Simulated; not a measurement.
Input file for the unnamed code:

Unnamed-code input:
```yaml
crystal:
  lattice:
    - [-2.6063001341, 2.6063001341, 2.6063001341]
    - [2.6063001341, -2.6063001341, 2.6063001341]
    - [2.6063001341, 2.6063001341, -2.6063001341]
  atoms:
    - { symbol: K, position: [0.0, 0.0, 0.0] }
kpoints:
  mp_grid: { grid: [11, 11, 11] }
  band_path:
    path:
      - [[0.0, 0.0, 0.0], [0.5, -0.5, 0.5], [0.0, 0.0, 0.5], [0.0, 0.0, 0.0], [0.25, 0.25, 0.25], [0.5, -0.5, 0.5]]  # Γ-H-N-Γ-P-H
      - [[0.25, 0.25, 0.25], [0.0, 0.0, 0.5]]  # P-N
    npoints: 18
basis: { xc_grid: 2 }
hamiltonian:
  xc: pbesol
  pseudopotentials: { kind: paw }
scf:
  n_extra_bands: 8
  convergence: { dr2_threshold: 0.0000000001 }
  occupations: { method: gaussian, width: 0.1 }
checkpoint: { write: metal.run }
output:
  forces: true
  stress: true
  eigenvalues: true
  cutoff_correction: 700 eV
  dos:
    e_range: [-15.0, 12.0]
    de: 0.05
    nscf_kmesh: { grid: [17, 17, 17] }
    projected: { site_lists: { cell: [K] } }
```

Output (shortened):

```
Pseudopotentials: kind: paw
Pseudopotential: K, paw, valence charge 9
Functional definition: PBEsol
Crystal: 1 atoms, lattice volume = 70.816 Å³
Basis set: ecut = 420 eV, 1409 PW (Γ), exchange–correlation on 64×64×64 points (8 copies of the dense FFT grid, shifted against one another)
Bands: 13, of which v1, the nominal top of the filled ones, is band 5 counted from 1 (4 counted from 0)
Symmetry: 48 space group operations
Space group: Im-3m (ITA 229), of the structure as read, at distance tolerance 4.1e-5 Å
k-points: 56 of 1331
PAW frozen core: K, regenerated for the run's functional, and the local potential with it
Initial wavefunctions: pseudopotential atomic-orbital guess
Eigensolver: davidson
Functional: x = pbesol(κ = 0.804, μ = 0.12345679012345678), c = pbesol(β = 0.046)
SCF iter   1: F=—  HF=-1516.031628 eV  |F-HF|=—  |Δ(HF+E_count)|=         —  Δρ=1.26e-3  dr2=6.44e-4  ethr=1.77e-3  ⟨swp⟩=6.0  Hψ=4881  notcnv=0
all-band conjugate gradients solve this SCF's bands
preconditioner: auto → none
SCF iter   2: F=—  HF=-1516.031396 eV  |F-HF|=—  |Δ(HF+E_count)|=   2.33e-4  Δρ=4.56e-4  dr2=3.23e-5  ethr=7.15e-6  ⟨swp⟩=2.1  Hψ=1407  notcnv=0
SCF iter   3: F=—  HF=-1516.031415 eV  |F-HF|=—  |Δ(HF+E_count)|=   1.98e-5  Δρ=2.16e-4  dr2=7.09e-6  ethr=3.59e-7  ⟨swp⟩=2.0  Hψ=761  notcnv=0
SCF iter   4: F=—  HF=-1516.031423 eV  |F-HF|=—  |Δ(HF+E_count)|=   7.47e-6  Δρ=1.02e-5  dr2=5.52e-8  ethr=7.88e-8  ⟨swp⟩=2.5  Hψ=797  notcnv=0
SCF iter   5: F=—  HF=-1516.031423 eV  |F-HF|=—  |Δ(HF+E_count)|=   2.12e-7  Δρ=6.45e-7  dr2=2.30e-10  ethr=6.13e-10  ⟨swp⟩=2.1  Hψ=782  notcnv=0
SCF iter   6: F=-1516.031423 eV  HF=-1516.031423 eV  |F-HF|=5.23e-12  |Δ(HF+E_count)|=  1.88e-10  Δρ=1.14e-7  dr2=7.23e-12  ethr=1.11e-12  ⟨swp⟩=7.7  Hψ=3549  notcnv=0
SCF 1 converged in 6 iterations: F = -1516.031423 eV  dr2 = 7.23e-12
NSCF: frozen V_eff on 110 k-points
NSCF: frozen V_eff on 165 k-points
SCF converged after 6 iterations
Free energy (F): -1516.031423 eV
Harris-Foulkes:  -1516.031423 eV  (|F-HF|=5.23e-12)
Internal energy: -1516.028471 eV  (E = F + TS)
E sigma→0 (E₀):  -1516.029947 eV
Entropy (-TS):   -0.002952 eV (-2.952 meV/atom)
Estimated correction to a cutoff of 700 eV: -0.000028 eV
Fermi energy:    1.892849 eV
--- Per-component energies (eV) ---
  E_band       = -141.034797
  E_kinetic    = 251.962333
  E_local      = -746.212833  (includes V_loc(G=0)·N_el)
  E_nonlocal   = 13.829052
  E_hartree    = 265.252896
  E_xc         = -131.994804
  E_vxc        = -161.699194  (∫ρ·V_xc dr)
  E_paw        = -761.815612  (= ΣΔE_a)
  E_vpaw       = -29.419871  (= ΣTr[D̂ρ^β])
  E_aug_tail   = -0.000003  (compensation charges beyond the density's cutoff)
  E_ewald      = -407.157385
  E_core_change = 0.107885  (= ΣΔE_core)
  E_smearing   = -0.002952  (= −TS)
  E_closure    = 0.000000  (closes the sum)
  Σ components = -1516.031423   (vs F -1516.031423, Δ=0.00e0)
  [band-id]    e_kinetic+e_local+e_nonlocal+2·e_hartree+e_vxc+e_vpaw+e_augmentation_tail = -141.034724   (vs E_band -141.034797, Δ=7.29e-5)
--- Forces (eV/Å), atoms counted from 1 ---
  atom   1  K      0.00000000     0.00000000     0.00000000
  max |Σ_I F_I| component: 0.0 eV/Å
--- Stress (GPa, compression-positive) ---
        0.000421       0.000000       0.000000
        0.000000       0.000421       0.000000
        0.000000       0.000000       0.000421
  P = ⅓ Tr σ = 0.0004 GPa (0.004 kbar)
  The stress holds the Pulay correction. Without it, at fixed plane waves, as pw.x and ABINIT print it: P = 0.0003 GPa
  The stress includes an estimate of the error left by incomplete SCF convergence (largest component -0.0001 GPa).
--- Band table (eV; the first three rows and the last of 56) ---
  k-point 0: bands = ["-30.1022", "-13.6119", "-13.6119", "-13.6119", "-0.3451", "6.1903", "6.1903", "6.1903", "7.1213", "7.1213", "9.9559", "9.9559", "9.9559"]
  k-point 1: bands = ["-30.1018", "-13.6183", "-13.6140", "-13.6119", "-0.2391", "6.0319", "6.0553", "6.2752", "6.9445", "7.0952", "10.0772", "10.2147", "10.2982"]
  k-point 2: bands = ["-30.1007", "-13.6352", "-13.6196", "-13.6119", "0.0729", "5.4343", "5.7513", "6.5268", "6.8788", "7.0618", "10.0076", "10.0348", "10.8677"]
  k-point 55: bands = ["-30.0934", "-13.6682", "-13.6671", "-13.6671", "3.4024", "3.5656", "5.4050", "5.4166", "5.4166", "7.8655", "8.2027", "8.3365", "8.3365"]
  band table: 13 of 13 bands, residual norms ≤ 1.0e-3 eV
```

Cost: very roughly 8 core-seconds on shared cores.

The PBEsol relaxation kept the symmetry of its start.

Potentials: the later of the program's two PAW sets.

The unnamed code is a plane-wave DFT program.
